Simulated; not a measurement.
Data:

CdSiN$_{2}$:
```cif
data_Cd3N6Si3
_chemical_formula_sum 'Cd3 Si3 N6'
_space_group_name_H-M_alt 'R-3m :H'
_space_group_IT_number 166
_space_group_name_Hall '-R 3 2"'
_cell_length_a 2.89394
_cell_length_b 2.89394
_cell_length_c 16.39650
_cell_angle_alpha 90.000
_cell_angle_beta 90.000
_cell_angle_gamma 120.000
loop_
_atom_site_label
_atom_site_type_symbol
_atom_site_symmetry_multiplicity
_atom_site_Wyckoff_symbol
_atom_site_fract_x
_atom_site_fract_y
_atom_site_fract_z
_atom_site_occupancy
Cd1 Cd 3 a 0.00000 0.00000 0.00000 1
Si1 Si 3 b 0.00000 0.00000 0.50000 1
N1 N 6 c 0.00000 0.00000 0.22626 1
```
(The calculation used a cell of 4 atoms; values per cell refer to that cell.)

This is the PBEsol-relaxed structure.

Task: All from PBEsol (plane waves, PAW), unless another level is named. Estimate the Born charges (a third of the trace).

Result: Cd +2.54, Si +3.96, N -3.25 e.

Task: Next, the static dielectric constant ε0 (ions relaxed, cell fixed)?

Result: 65.7 (xx = yy), 25.6 (zz).

Task: Predict the electronic dielectric constant ε∞ (DFPT).

Result: 7.71 (xx = yy), 11.5 (zz).

The start of the workflow was typed in or built on a structure type; neither database checked (COD, Materials Project) lists it. Whether it is the stable phase at ambient conditions was not checked. Symmetry was held in the PBEsol relaxation; of distortions, only those at the zone centre were tested. Spin–orbit coupling is left out wherever it is not named.

Potentials: the earlier of the program's two PAW sets. The files were generated under PBE; for other functionals the program regenerates the frozen cores, and for LDA and PBEsol the local potential too.
